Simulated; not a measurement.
Consider the following.

K$_{3}$AuO (anti-perovskite)

```cif
data_AuK3O
_chemical_formula_sum 'K3 Au1 O1'
_space_group_name_H-M_alt 'Pm-3m'
_space_group_IT_number 221
_space_group_name_Hall '-P 4 2 3'
_cell_length_a 5.22439
_cell_length_b 5.22439
_cell_length_c 5.22439
_cell_angle_alpha 90.000
_cell_angle_beta 90.000
_cell_angle_gamma 90.000
loop_
_atom_site_label
_atom_site_type_symbol
_atom_site_symmetry_multiplicity
_atom_site_Wyckoff_symbol
_atom_site_fract_x
_atom_site_fract_y
_atom_site_fract_z
_atom_site_occupancy
K1 K 3 c 0.00000 0.50000 0.50000 1
Au1 Au 1 a 0.00000 0.00000 0.00000 1
O1 O 1 b 0.50000 0.50000 0.50000 1
```

Equation-of-state scan: isotropic scaling of the cell above, V₀ being its volume. Symmetry pins the atoms to their sites.

Level of theory: r2SCAN (plane waves to 500 eV, PAW, scalar-relativistic). k mesh 7×7×7 (Γ-centred), Fermi-Dirac smearing 0.05 eV. The energy includes the smearing's −TS. Compression counts positive. K3AuO is run without spin polarisation and with no Hubbard U. K3AuO was relaxed with its symmetry unable to fall. Spin-orbit coupling is left out, though Au is heavy. The zero of ΔE is the relaxed starting cell.

The scan covers V/V₀ from 0.900 to 1.100 in 13 points.

**Question.** What is the fitted pressure derivative B₀′?

**Answer.** 4.5.

**Question.** What bulk modulus B₀ follows from a third-order Birch-Murnaghan fit?

**Answer.** 21.8 GPa.

(A scan under strain: stresses follow from slopes of the energy per volume, elastic moduli from its curvatures.)
